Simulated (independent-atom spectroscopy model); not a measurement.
X-ray reflectivity of MgF₂ / Hf / GaN

Calculated: specular X-ray reflectivity by Parratt recursion with Névot-Croce roughness and Henke factors; no beam divergence or background; θ is the grazing angle of incidence, not 2θ. Photon energy 8047.8 eV; layers from the top.

```csv
layer,density (g/cm³),thickness (nm),roughness of its top (nm)
MgF₂,2.88,1.64,0.3
Hf,12.24,5.21,0.55
GaN,6.15,substrate,0.34
```

```tsv
θ (°)	log₁₀ R
0.1	-0.01
0.15	-0.02
0.2	-0.03
0.25	-0.04
0.3	-0.06
0.35	-0.21
0.4	-0.42
0.45	-0.60
0.5	-0.80
0.55	-1.02
0.6	-1.27
0.65	-1.54
0.7	-1.85
0.75	-2.21
0.8	-2.65
0.85	-3.22
0.9	-3.85
0.95	-3.76
1	-3.47
1.05	-3.33
1.1	-3.28
1.15	-3.30
1.2	-3.37
1.25	-3.47
1.3	-3.59
1.35	-3.72
1.4	-3.85
1.45	-3.96
1.5	-4.06
1.55	-4.15
1.6	-4.26
1.65	-4.39
1.7	-4.57
1.75	-4.83
1.8	-5.23
1.85	-6.03
1.9	-6.39
1.95	-5.44
2	-5.04
2.05	-4.81
2.1	-4.67
2.15	-4.61
2.2	-4.59
2.25	-4.61
2.3	-4.68
2.35	-4.79
2.4	-4.95
2.45	-5.17
2.5	-5.48
2.55	-5.94
2.6	-6.56
2.65	-6.37
2.7	-5.92
2.75	-5.66
2.8	-5.51
2.85	-5.44
2.9	-5.43
2.95	-5.47
3	-5.55
3.05	-5.69
```

The reflectivity stays below one half from 0.4° on. Away from its ends the grid shows 3 minima deeper than 0.02 in log₁₀ R, and log₁₀ R is -5.7 at 3.05°.
